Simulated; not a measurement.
input.yaml:

```yaml
crystal:
  lattice:
    - [3.4060029725, 0.0, 0.0]
    - [-1.7030014863, 2.9496850995, 0.0]
    - [0.0, 0.0, 5.9630739181]
  atoms:
    - { symbol: Cm, position: [0.3333333333, 0.6666666667, 0.227184104], spin: 6.85 }
    - { symbol: Cm, position: [0.6666666667, 0.3333333333, 0.772815896], spin: 6.85 }
    - { symbol: "N", position: [0.0, 0.0, 0.0] }
basis:
  ecutwfc: 420
  ecutrho_ratio: 4
kpoints:
  mp_grid: { grid: [10, 10, 6] }
hamiltonian:
  xc: pbesol
scf:
  occupations: { method: gaussian, width: 0.05 }
output:
  forces: true
  stress: true
  eigenvalues: true
  populations: true
magnetization:
  spin_polarized: true
relax:
  f_tol: 0.01
  max_steps: 40
  cell: { stress_tol: 0.1, fix: [volume] }
```

Launched as:
```sh
dft run input.yaml --threads 4 --pin off --max-ram 4096MiB --backend cpu --events-out ev --progress --plain --runs-dir out
```

The start was a prototype's sites filled with these elements, not a measured cell.

Question: About how long does the run take on 4 threads of Arm Neoverse N1, on a shared host, and how much memory does it need?

Answer: About 41 s, with a peak of 0.56 GiB.

Output, machine lines left out:

```
Pseudopotentials: kind: paw
Pseudopotential: Cm, paw, valence charge 18, recommended cutoff 420 eV (normal), Cm.paw
Pseudopotential: N, paw, valence charge 5, recommended cutoff 420 eV (normal), N.paw
Crystal: 3 atoms, lattice volume = 59.909 Å³
Basis set: ecut = 420 eV, 1159 PW (Γ), exchange–correlation on 48×48×80 points (8 copies of the dense FFT grid, shifted against one another)
Bands: 33, of which v1, the nominal top of the filled ones, is band 21 counted from 1 (20 counted from 0)
Symmetry: 12 space group operations
Space group: P-3m1 (ITA 164), of the structure as read, at distance tolerance 3.9e-5 Å
Magnetic group: BNS 164.85 (UNI 1315), of the structure as read, at distance tolerance 3.9e-5 Å
k-points: 72 of 600
Initial density: superposition of atomic densities (chi_scale 0.1, normalization cell, long waves kept (reshape's long-wave potential 0.24 eV rms))
Starting moments: Σ|m| = 13.7 μB on 2 of 3 sites
Initial wavefunctions: pseudopotential atomic-orbital guess
Functional: x = pbesol(κ = 0.804, μ = 0.12346), c = pbesol(β = 0.046)
```

```
SCF iter   1: F=—  HF=-32368.776793 eV  |F-HF|=—  |Δ(HF+E_count)|=         —  Δρ=3.39e-2 (↑3.39e-2 ↓1.65e-2)  dr2=1.50e0  dr2_m=1.01e-1  M=13.665 μB ∫|m|=13.780 μB  β_m=0.30  ethr=3.10e-3  ⟨swp⟩=5.1  Hψ=15569  notcnv=0
Mixer restart at iter 1: flushing history
SCF iter   2: F=—  HF=-32368.618827 eV  |F-HF|=—  |Δ(HF+E_count)|=   1.58e-1  Δρ=2.17e-2 (↑2.17e-2 ↓1.02e-2)  dr2=5.79e-1  dr2_m=4.19e-2  M=13.714 μB ∫|m|=13.836 μB  β_m=0.54  ethr=3.10e-3  ⟨swp⟩=2.0  Hψ=6725  notcnv=0  defer=276
SCF iter   3: F=—  HF=-32368.534947 eV  |F-HF|=—  |Δ(HF+E_count)|=   8.39e-2  Δρ=3.63e-3 (↑3.63e-3 ↓2.92e-3)  dr2=1.42e-2  dr2_m=1.75e-3  M=13.840 μB ∫|m|=13.979 μB  β_m=0.60  ethr=1.41e-3  ⟨swp⟩=2.7  Hψ=8570  notcnv=0  defer=311
SCF iter   4: F=—  HF=-32368.543022 eV  |F-HF|=—  |Δ(HF+E_count)|=   8.07e-3  Δρ=1.48e-3 (↑1.40e-3 ↓1.48e-3)  dr2=2.14e-3  dr2_m=5.04e-4  M=13.884 μB ∫|m|=14.028 μB  β_m=0.80  ethr=3.47e-5  ⟨swp⟩=3.0  Hψ=9543  notcnv=0  defer=311
SCF iter   5: F=—  HF=-32368.549164 eV  |F-HF|=—  |Δ(HF+E_count)|=         —  Δρ=9.28e-4 (↑5.35e-4 ↓9.28e-4)  dr2=9.46e-4  dr2_m=1.38e-4  M=13.926 μB ∫|m|=14.073 μB  β_m=0.80  ethr=5.21e-6  ⟨swp⟩=2.1  Hψ=7161  notcnv=0  defer=310
Mixer restart at iter 5: flushing history
SCF iter   6: F=—  HF=-32368.550324 eV  |F-HF|=—  |Δ(HF+E_count)|=   1.16e-3  Δρ=6.24e-4 (↑3.84e-4 ↓6.24e-4)  dr2=2.32e-4  dr2_m=1.18e-4  M=13.943 μB ∫|m|=14.088 μB  β_m=0.90  ethr=2.31e-6  ⟨swp⟩=2.5  Hψ=7631  notcnv=0  defer=310
SCF iter   7: F=—  HF=-32368.550805 eV  |F-HF|=—  |Δ(HF+E_count)|=   4.82e-4  Δρ=3.12e-4 (↑1.77e-4 ↓3.12e-4)  dr2=1.45e-4  dr2_m=2.11e-5  M=13.962 μB ∫|m|=14.107 μB  β_m=0.95  ethr=5.67e-7  ⟨swp⟩=2.4  Hψ=7196  notcnv=0  defer=310
SCF iter   8: F=—  HF=-32368.550955 eV  |F-HF|=—  |Δ(HF+E_count)|=   1.49e-4  Δρ=1.25e-4 (↑1.25e-4 ↓1.20e-4)  dr2=3.54e-5  dr2_m=2.39e-6  M=13.980 μB ∫|m|=14.125 μB  β_m=0.98  ethr=3.53e-7  ⟨swp⟩=2.1  Hψ=7571  notcnv=0  defer=310
...
SCF 1 converged in 12 iterations: F = -32368.550989 eV  dr2 = 3.17e-8
SCF 2 converged in 9 iterations: F = -32368.547216 eV  dr2 = 4.72e-9
SCF 3 converged in 12 iterations: F = -32368.553211 eV  dr2 = 1.12e-11
SCF 4 converged in 7 iterations: F = -32368.553220 eV  dr2 = 1.93e-9
...
SCF iter   2: F=—  HF=-32368.553197 eV  |F-HF|=—  |Δ(HF+E_count)|=   7.81e-8  Δρ=4.11e-6 (↑4.11e-6 ↓4.02e-6)  dr2=3.09e-9  dr2_m=2.91e-9  M=14.027 μB ∫|m|=14.174 μB  β_m=0.65  ethr=4.34e-11  ⟨swp⟩=3.0  Hψ=8348  notcnv=0
SCF iter   3: F=—  HF=-32368.553197 eV  |F-HF|=—  |Δ(HF+E_count)|=   1.06e-8  Δρ=5.19e-7 (↑3.53e-7 ↓5.19e-7)  dr2=1.16e-10  dr2_m=6.39e-11  M=14.027 μB ∫|m|=14.174 μB  β_m=0.72  ethr=7.53e-12  ⟨swp⟩=2.0  Hψ=7367  notcnv=0
SCF iter   4: F=-32368.553197 eV  HF=-32368.553197 eV  |F-HF|=1.82e-11  |Δ(HF+E_count)|=  2.55e-11  Δρ=1.52e-7 (↑1.41e-7 ↓1.52e-7)  dr2=1.24e-11  dr2_m=6.63e-12  M=14.027 μB ∫|m|=14.174 μB  ethr=1.00e-12  ⟨swp⟩=2.3  Hψ=14060  notcnv=0
SCF 5 converged in 4 iterations: F = -32368.553197 eV  dr2 = 1.24e-11
```

```
SCF converged after 4 iterations
Magnetization: 14.0275 μB (27.5137 up, 13.4863 down)
Absolute magnetization: 14.1742 μB (∫|ρ↑−ρ↓|, with the PAW one-centre terms)
Per-site moments (μB) at R_I (Å): [(6.20695, 0.98851), (6.20695, 0.98851), (-0.05634, 0.98851)]
Free energy (F): -32368.553197 eV
E sigma→0 (E₀):  -32368.551138 eV
Entropy (-TS):   -0.004118 eV (-1.373 meV/atom)
Fermi energy:    16.859994 eV
--- Per-component energies (eV) ---
  E_band       = 159.455902
  E_kinetic    = 855.505818
  E_local      = -3643.470569  (includes V_loc(G=0)·N_el)
  E_nonlocal   = 1605.594244
  E_hartree    = 1389.178260
  E_xc         = -414.411164
  E_vxc        = -466.522270  (∫ρ·V_xc dr)
  E_paw        = -27530.115736  (= ΣΔE_a)
  E_vpaw       = -970.008050  (= ΣTr[D̂ρ^β])
  E_aug_tail   = 0.000094  (compensation charges beyond the density's cutoff)
  E_ewald      = -4631.361401
  E_core_change = 0.531376  (= ΣΔE_core)
  E_smearing   = -0.004118  (= −TS)
--- Forces (eV/Å), atoms counted from 1 ---
  atom   1  Cm     0.00000000     0.00000000    -0.00032980
  atom   2  Cm     0.00000000     0.00000000     0.00032980
  atom   3  N      0.00000000     0.00000000     0.00000000
--- Stress (GPa, compression-positive) ---
        2.391074       0.000000       0.000000
        0.000000       2.391074       0.000000
        0.000000       0.000000       2.381153
  P = ⅓ Tr σ = 2.3878 GPa (23.878 kbar)
--- Relaxed structure (4 steps of the walk, 3 accepted, 1 SCFs on fresh bases) ---
  F+E_penalty+E_count = -32368.55319653 eV   max|allowed force component| = 3.298e-4 eV/Å   (the final SCF, on the basis selected at the relaxed cell)
  cell:  # Å, volume = 59.9088 Å³
    - [3.41341, 0.00000, 0.00000]
    - [-1.70671, 2.95610, 0.00000]
    - [0.00000, 0.00000, 5.93721]
  atoms:
    - { symbol: Cm, position: [0.33333, 0.66667, 0.22964] }
    - { symbol: Cm, position: [0.66667, 0.33333, 0.77036] }
    - { symbol: N, position: [0.00000, 0.00000, 0.00000] }
--- Löwdin populations: 3 sites ---
  site symbol       q [e]    m [muB]
     0     Cm     17.8172     7.0549
     1     Cm     17.8172     7.0549
     2      N      5.3020    -0.0907
```

In short (PBEsol): energy lowered by 0.7 meV/atom, pressure 2.4 GPa, gap on the mesh zero (metallic), site spin moments Cm 6.21; N -0.06 μB.

Total energies depend on the potentials used, so only differences within one code and one set of settings carry meaning.

Without a U the 5f levels of Cm lie too near the Fermi level, so their share of the states there, and what hangs on it, is overstated. These numbers lack spin–orbit coupling. The program warned that another magnetic order may lie lower. Site moments are of spin, integrated over atomic spheres. No antiparallel order was tried.
